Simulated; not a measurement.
Sr$_{3}$SbN (anti-perovskite, Pm-3m) at seven volumes, HSE06 in a plane-wave PAW code, scaled uniformly. One row is withheld.

```csv
V (Å³/atom),P (GPa),gap on the k-mesh (eV)
25.280,5.75,0.79
26.113,3.52,0.85
26.947,1.62,0.92
27.780,0.00,0.97
28.613,-1.39,1.02
29.447,?,?
30.280,-3.59,1.09
```

Question: Fit the shown pressures and predict the withheld one.

Answer: P = (3/2)B₀(x^(7/2) − x^(5/2))[1 + (3/4)(B′ − 4)(x − 1)] with x = (V₀/V)^(2/3). Least squares on the six rows gives V₀ = 27.779 Å³/atom, B₀ = 50.0 GPa, B′ = 4.23. At V = 29.447, x = 0.9619 and P = -2.58 GPa. The run itself gave -2.57 GPa.

Question: Do the same for the gap.

Answer: A parabola in y = ln(V/V₀) gives E_g = 0.97 + (1.7)y + (-3)y² eV; at y = 0.0583 that is 1.06 eV. The run gave 1.06 eV.

The workflow started from a Materials Project entry (that database holds measured and hypothetical structures alike); the Crystallography Open Database copy checked does not list it. Its standing as an ambient phase is unchecked. Symmetry was held in the HSE06 relaxation; whether a distortion lowers the energy is not shown. Spin–orbit coupling is left out wherever it is not named.

Potentials: the later of the program's two PAW sets.
